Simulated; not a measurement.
Input:

Input:
```yaml
crystal:
  lattice:
    - [4.5173863624, 0.0, 0.0]
    - [-2.2586931812, 3.9121713486, 0.0]
    - [0.0, 0.0, 3.4370273058]
  atoms:
    - { symbol: Hf, position: [0.0, 0.0, 0.0] }
    - { symbol: Be, position: [0.3333333333, 0.6666666667, 0.0] }
    - { symbol: Be, position: [0.6666666667, 0.3333333333, 0.0] }
    - { symbol: Be, position: [0.5, 0.0, 0.5] }
    - { symbol: Be, position: [0.5, 0.5, 0.5] }
    - { symbol: Be, position: [0.0, 0.5, 0.5] }
kpoints:
  mp_grid: { grid: [11, 11, 12] }
hamiltonian:
  xc: r2scan
  pseudopotentials: { kind: paw }
scf:
  occupations: { method: gaussian, width: 0.1 }
relax:
  f_tol: 0.01
  max_steps: 60
  cell: { stress_tol: 0.03 }
output: { eigenvalues: true }
```

Output (shortened):

```
Pseudopotential: Hf, paw, valence charge 26
Pseudopotential: Be, paw, valence charge 2
Functional definition: r2SCAN
Crystal: 6 atoms, lattice volume = 60.742 Å³
Basis set: ecut = 500 eV, 1567 PW (Γ), exchange–correlation on 144×144×108 points (64 copies of the dense FFT grid, shifted against one another)
Bands: 24, of which v1, the nominal top of the filled ones, is band 18 counted from 1 (17 counted from 0)
Symmetry: 24 space group operations
Space group: P6/mmm (ITA 191), of the structure as read, at distance tolerance 3.9e-5 Å
k-points: 112 of 1452
SCF iter   1: F=—  HF=-16201.221465 eV  |F-HF|=—  |Δ(HF+E_count)|=         —  Δρ=6.58e-3  dr2=2.25e-2  dr2_τ=1.65e-1  ethr=1.77e-3  ⟨swp⟩=5.4  Hψ=11976  notcnv=0  defer=1
preconditioner: auto → Kerker (q_TF=auto, 2.501 Å⁻¹)
SCF iter   2: F=—  HF=-16201.253202 eV  |F-HF|=—  |Δ(HF+E_count)|=   3.17e-2  Δρ=3.23e-3  dr2=4.91e-3  dr2_τ=1.03e-3  ethr=6.26e-5  ⟨swp⟩=2.0  Hψ=6111  notcnv=0  defer=161
SCF iter   3: F=—  HF=-16201.252037 eV  |F-HF|=—  |Δ(HF+E_count)|=   1.17e-3  Δρ=2.58e-3  dr2=2.93e-3  dr2_τ=7.64e-5  ethr=1.36e-5  ⟨swp⟩=2.0  Hψ=3311  notcnv=0  defer=161
SCF iter   4: F=—  HF=-16201.251971 eV  |F-HF|=—  |Δ(HF+E_count)|=   6.63e-5  Δρ=2.67e-4  dr2=3.23e-5  dr2_τ=2.57e-5  ethr=8.13e-6  ⟨swp⟩=2.9  Hψ=4500  notcnv=0  defer=161
SCF iter   5: F=—  HF=-16201.251975 eV  |F-HF|=—  |Δ(HF+E_count)|=   4.10e-6  Δρ=9.28e-5  dr2=5.49e-6  dr2_τ=4.93e-7  ethr=8.99e-8  ⟨swp⟩=2.0  Hψ=4549  notcnv=0  defer=161
SCF iter   6: F=—  HF=-16201.251975 eV  |F-HF|=—  |Δ(HF+E_count)|=   4.22e-7  Δρ=2.10e-5  dr2=2.23e-7  dr2_τ=2.53e-8  ethr=1.53e-8  ⟨swp⟩=2.0  Hψ=4504  notcnv=0  defer=161
SCF iter   7: F=-16201.251975 eV  HF=-16201.251975 eV  |F-HF|=3.07e-9  |Δ(HF+E_count)|=   3.79e-8  Δρ=8.58e-6  dr2=4.37e-8  dr2_τ=2.03e-9  ethr=2.78e-10  ⟨swp⟩=8.0  Hψ=11731  notcnv=0
SCF 1 converged in 7 iterations: F = -16201.251975 eV  dr2 = 4.37e-8
relax step   1: F+E_penalty+E_count = -16201.25197544 eV  Δ(F+E_penalty+E_count) = +0.000e0 eV  max|allowed force component| = 4.626e-17 eV/Å  Δτ_max = 0.0000 Å  P = +0.000 GPa  Ω = 60.742 Å³  (7 SCF iters, dr2 threshold 1.00e-7 eV, accepted)
Crystal: 6 atoms, lattice volume = 60.751 Å³
iter 1 solved again at ethr=3.54e-9 eV; its pass at ethr=3.10e-3 eV (dr2=1.28e-6 eV) is discarded
SCF iter   1: F=—  HF=-16201.251981 eV  |F-HF|=—  |Δ(HF+E_count)|=         —  Δρ=4.48e-5  dr2=1.28e-6  dr2_τ=1.04e-5  ethr=3.54e-9  ⟨swp⟩=3.0  Hψ=13448  notcnv=0
preconditioner: auto → Kerker (q_TF=auto, 2.500 Å⁻¹)
SCF iter   2: F=—  HF=-16201.251993 eV  |F-HF|=—  |Δ(HF+E_count)|=   1.14e-5  Δρ=1.84e-5  dr2=2.46e-7  dr2_τ=2.99e-8  ethr=3.54e-9  ⟨swp⟩=2.0  Hψ=4717  notcnv=0
SCF iter   3: F=—  HF=-16201.251993 eV  |F-HF|=—  |Δ(HF+E_count)|=   5.08e-9  Δρ=8.49e-6  dr2=5.03e-8  dr2_τ=3.03e-9  ethr=6.83e-10  ⟨swp⟩=2.5  Hψ=3761  notcnv=0
SCF iter   4: F=-16201.251993 eV  HF=-16201.251993 eV  |F-HF|=6.90e-9  |Δ(HF+E_count)|=   6.78e-9  Δρ=2.61e-6  dr2=4.05e-9  dr2_τ=4.90e-10  ethr=1.18e-10  ⟨swp⟩=4.0  Hψ=9027  notcnv=0
SCF 2 converged in 4 iterations: F = -16201.251993 eV  dr2 = 4.05e-9
relax step   2: F+E_penalty+E_count = -16201.25199288 eV  Δ(F+E_penalty+E_count) = -1.745e-5 eV  max|allowed force component| = 1.311e-17 eV/Å  Δτ_max = 0.0000 Å  P = -0.023 GPa  Ω = 60.751 Å³  energy of the carried Pulay correction = -4.123e-7 eV  (4 SCF …
Crystal: 6 atoms, lattice volume = 60.743 Å³
iter 1 solved again at ethr=4.50e-10 eV; its pass at ethr=3.10e-3 eV (dr2=1.62e-7 eV) is discarded
SCF iter   1: F=—  HF=-16201.251994 eV  |F-HF|=—  |Δ(HF+E_count)|=         —  Δρ=1.20e-5  dr2=1.66e-7  dr2_τ=5.70e-7  ethr=4.50e-10  ⟨swp⟩=2.1  Hψ=13172  notcnv=0
preconditioner: auto → Kerker (q_TF=auto, 2.500 Å⁻¹)
SCF iter   2: F=—  HF=-16201.251995 eV  |F-HF|=—  |Δ(HF+E_count)|=   7.05e-7  Δρ=6.56e-6  dr2=7.22e-8  dr2_τ=1.85e-9  ethr=4.50e-10  ⟨swp⟩=2.0  Hψ=4698  notcnv=0
SCF iter   3: F=—  HF=-16201.251995 eV  |F-HF|=—  |Δ(HF+E_count)|=   1.34e-8  Δρ=2.59e-6  dr2=1.06e-8  dr2_τ=7.92e-10  ethr=2.01e-10  ⟨swp⟩=2.0  Hψ=4215  notcnv=0
SCF iter   4: F=-16201.251995 eV  HF=-16201.251995 eV  |F-HF|=9.70e-10  |Δ(HF+E_count)|=   1.71e-9  Δρ=1.22e-6  dr2=1.31e-9  dr2_τ=2.82e-10  ethr=9.23e-12  ⟨swp⟩=4.0  Hψ=9200  notcnv=0
SCF 3 converged in 4 iterations: F = -16201.251995 eV  dr2 = 1.31e-9
relax step   3: F+E_penalty+E_count = -16201.25199474 eV  Δ(F+E_penalty+E_count) = -1.855e-6 eV  max|allowed force component| = 2.159e-17 eV/Å  Δτ_max = 0.0000 Å  P = -0.004 GPa  Ω = 60.743 Å³  energy of the carried Pulay correction = -7.552e-8 eV  (4 SCF …
Crystal: 6 atoms, lattice volume = 60.743 Å³
iter 1 solved again at ethr=7.37e-8 eV; its pass at ethr=3.10e-3 eV (dr2=2.65e-5 eV) is discarded
SCF iter   1: F=—  HF=-16201.251994 eV  |F-HF|=—  |Δ(HF+E_count)|=         —  Δρ=1.28e-6  dr2=1.41e-9  dr2_τ=3.54e-10  ethr=7.37e-8  ⟨swp⟩=2.8  Hψ=17883  notcnv=0
preconditioner: auto → Kerker (q_TF=auto, 2.500 Å⁻¹)
SCF iter   2: F=—  HF=-16201.251995 eV  |F-HF|=—  |Δ(HF+E_count)|=   5.32e-7  Δρ=5.58e-7  dr2=2.71e-10  dr2_τ=1.77e-11  ethr=3.92e-12  ⟨swp⟩=2.8  Hψ=5134  notcnv=0
SCF iter   3: F=—  HF=-16201.251995 eV  |F-HF|=—  |Δ(HF+E_count)|=  4.91e-11  Δρ=4.01e-7  dr2=1.18e-10  dr2_τ=4.24e-12  ethr=1.00e-12  ⟨swp⟩=2.1  Hψ=3671  notcnv=0
SCF iter   4: F=-16201.251995 eV  HF=-16201.251995 eV  |F-HF|=1.09e-11  |Δ(HF+E_count)|=  4.73e-11  Δρ=8.40e-8  dr2=7.83e-12  dr2_τ=2.57e-13  ethr=1.00e-12  ⟨swp⟩=3.5  Hψ=11981  notcnv=0
SCF 4 converged in 4 iterations: F = -16201.251995 eV  dr2 = 7.83e-12
relax step   4: F+E_penalty+E_count = -16201.25199451 eV  Δ(F+E_penalty+E_count) = +2.311e-7 eV  max|allowed force component| = 3.161e-17 eV/Å  Δτ_max = 0.0000 Å  P = -0.004 GPa  Ω = 60.743 Å³  stress off target by 5.27e-3 GPa  SCF on the basis re-selected at …
basis re-selected at this cell: Δ(F+E_penalty+E_count) = +2.311e-7 eV, ΔP =  0.000 GPa vs the last step
the relaxation is at rest under the 24 symmetry operations that the run kept from its start: a minimum is not shown …
SCF converged after 4 iterations
Stability not checked: this state was not tested for a lower state beside it, because too few of the mixer's solves of this state at the end of the SCF gave a …
Free energy (F): -16201.251995 eV
Harris-Foulkes:  -16201.251995 eV  (|F-HF|=1.09e-11)
Internal energy: -16201.245803 eV  (E = F + TS)
E sigma→0 (E₀):  -16201.248899 eV
Entropy (-TS):   -0.006192 eV (-1.032 meV/atom)
Fermi energy:    11.893522 eV
--- Per-component energies (eV) ---
  E_band       = -104.813399
  E_kinetic    = 527.073159
  E_local      = -6855.451737  (includes V_loc(G=0)·N_el)
  E_nonlocal   = -1226.796844
  E_hartree    = 3210.423750
  E_xc         = -378.102742
  E_vxc        = -404.397378  (∫ρ·V_xc dr)
  E_paw        = -7256.481636  (= ΣΔE_a)
  E_vpaw       = 1415.307186  (= ΣTr[D̂ρ^β])
  E_aug_tail   = -0.000003  (compensation charges beyond the density's cutoff)
  E_vtau       = 18.604758  (kinetic-family band-sum trace: ∫τ·v_τ [+ j·A + Jᵃ·Aᵃ] dr)
  E_ewald      = -4222.171136
  E_core_change = 0.261387  (= ΣΔE_core)
  E_smearing   = -0.006192  (= −TS)
  E_closure    = 0.000000  (closes the sum)
  Σ components = -16201.251995   (vs F -16201.251995, Δ=0.00e0)
  [band-id]    e_kinetic+e_local+e_nonlocal+2·e_hartree+e_vxc+e_vpaw+e_augmentation_tail+e_vtau = -104.813359   (vs E_band -104.813399, Δ=4.05e-5)
--- Forces (eV/Å), atoms counted from 1 ---
  atom   1  Hf     0.00000000     0.00000000     0.00000000
  atom   2  Be     0.00000000     0.00000000     0.00000000
  atom   3  Be     0.00000000     0.00000000     0.00000000
  atom   4  Be     0.00000000     0.00000000     0.00000000
  atom   5  Be     0.00000000     0.00000000     0.00000000
  atom   6  Be     0.00000000     0.00000000     0.00000000
  max |Σ_I F_I| component: 4.63e-18 eV/Å
--- Stress (GPa, compression-positive) ---
       -0.004081       0.000000       0.000000
        0.000000      -0.004081       0.000000
        0.000000       0.000000      -0.005266
  P = ⅓ Tr σ = -0.0045 GPa (-0.045 kbar)
--- Band table (eV; the first three rows and the last of 112) ---
  k-point 0: bands = ["-51.4187", "-19.5029", "-19.5029", "-19.2806", "0.1162", "0.1278", "0.1386", "0.1386", "0.1429", "0.1429", "0.1568", "1.6693", "8.2179", "8.2261", "8.2261", "10.4195", "10.7685", "10.9363", "10.9363", "15.0143", "15.0143", "16.8303", "17.8993", "18.8956"]
  k-point 1: bands = ["-51.4182", "-19.5013", "-19.5013", "-19.2946", "0.1164", "0.1279", "0.1397", "0.1397", "0.1425", "0.1425", "0.1552", "1.7519", "8.2389", "8.2578", "8.2578", "9.6428", "10.8523", "10.8523", "11.4181", "15.0754", "15.0754", "17.2122", "17.6362", "18.5325"]
  k-point 2: bands = ["-51.4169", "-19.4969", "-19.4969", "-19.3326", "0.1170", "0.1280", "0.1413", "0.1413", "0.1429", "0.1429", "0.1507", "1.9964", "8.2982", "8.3474", "8.3474", "8.5815", "10.6330", "10.6330", "12.2467", "15.2483", "15.2483", "17.0317", "17.7717", "17.7717"]
  k-point 111: bands = ["-51.4112", "-19.4952", "-19.4918", "-19.4832", "0.1208", "0.1225", "0.1349", "0.1362", "0.1388", "0.1536", "0.1542", "5.6950", "6.1188", "6.9071", "6.9939", "8.2678", "9.3423", "12.0344", "13.1020", "13.3557", "13.4413", "17.6305", "19.0350", "19.8093"]
--- Relaxed structure (3 steps of the walk, 3 accepted, 1 SCFs on fresh bases) ---
  F+E_penalty+E_count = -16201.25199451 eV   max|allowed force component| = 3.161e-17 eV/Å   (the final SCF, on the basis selected at the relaxed cell)
  cell:  # Å, volume = 60.7430 Å³
    - [4.518582990635369, 0.0, 0.0]
    - [-2.2592914953176844, 3.913207658998491, 0.0]
    - [0.0, 0.0, 3.4352719573429376]
  atoms:
    - { symbol: Hf, position: [0.0, 0.0, 0.0] }
    - { symbol: Be, position: [0.33333333333333337, 0.6666666666666669, 0.0] }
    - { symbol: Be, position: [0.6666666666666667, 0.33333333333333337, 0.0] }
    - { symbol: Be, position: [0.5, 0.0, 0.5] }
    - { symbol: Be, position: [0.5, 0.5, 0.5] }
    - { symbol: Be, position: [0.0, 0.5, 0.5] }
```

Cost: roughly 100 core-seconds on shared cores.

The first step of the workflow began from a Materials Project structure, measured or hypothetical; the Crystallography Open Database copy checked does not list it. Whether it is the stable phase at ambient conditions was not checked. The r²SCAN relaxation kept the symmetry of its start; its stability against distortions is not shown here. No spin polarisation was allowed. Spin–orbit coupling is left out wherever it is not named.

Potentials: the later of the program's two PAW sets.

The program is a plane-wave DFT code.
